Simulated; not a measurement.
**BiTe — coordination and ²⁰⁹Bi quadrupole coupling**

Cell: a COD entry whose atoms were relaxed with PBE, the cell held.

Space group P-3m1 (No. 164); a = 4.4220, c = 24.0500 Å, γ = 120.00°.

| site | Wyckoff | site symmetry | x | y | z |
| --- | --- | --- | --- | --- | --- |
| Bi1 | 2c | 3m. | 0.0000 | 0.0000 | 0.1248 |
| Bi3 | 2d | 3m. | 0.3333 | 0.6667 | 0.2916 |
| Bi5 | 2d | 3m. | 0.6667 | 0.3333 | 0.4650 |
| Te7 | 2d | 3m. | 0.3333 | 0.6667 | 0.0536 |
| Te9 | 2d | 3m. | 0.6667 | 0.3333 | 0.2087 |
| Te11 | 2c | 3m. | 0.0000 | 0.0000 | 0.3636 |

One atom of each set is listed.

Level of theory: DFT, PBE, plane waves and PAW, scalar-relativistic, 420 eV cutoff, Γ-centred 11×11×2 k-points, Fermi–Dirac smearing 0.05 eV.

Q(²⁰⁹Bi) = -516.0 mb.

(1) Rank these Bi sites by |C_Q|, smallest first.
A. Bi1: 6 Te at 3.07–3.25 Å
B. Bi5: 3 Bi at 3.06 Å, 3 Te at 3.53 Å
C. Bi3: 6 Te at 3.08–3.24 Å

Answers

(1) A (9.62 MHz, η = 0.00), C (32.7 MHz, η = 0.00), B (78.1 MHz, η = 0.00).

An axis of threefold or higher order runs through Bi1, Bi3 and Bi5, so V_zz lies along it and η is zero.

Spin–orbit coupling is left out, which by the program's warning shifts gradients at and beside heavy atoms such as Bi by some per cent, and by up to a factor of two. Newer work puts Q(²⁰⁹Bi) near −420 mb, which would lower these couplings by about a fifth. With a gap of 0.16 eV under a smearing of 0.05 eV the band edges are partly filled, so small gradients can hang on the smearing and the k-mesh.

Cost: the run behind this (12 atoms in its input) took 1.8 min (wall time) on 4 threads of Intel Xeon Platinum 8259CL (Skylake/Cascade Lake), with a peak memory of 2.1 GiB. Command: `dft run input.yaml --threads 4 --pin off --max-ram 8192MiB --backend cpu --events-out ev --progress --plain --runs-dir out`. The host was shared, and the program was a development build.
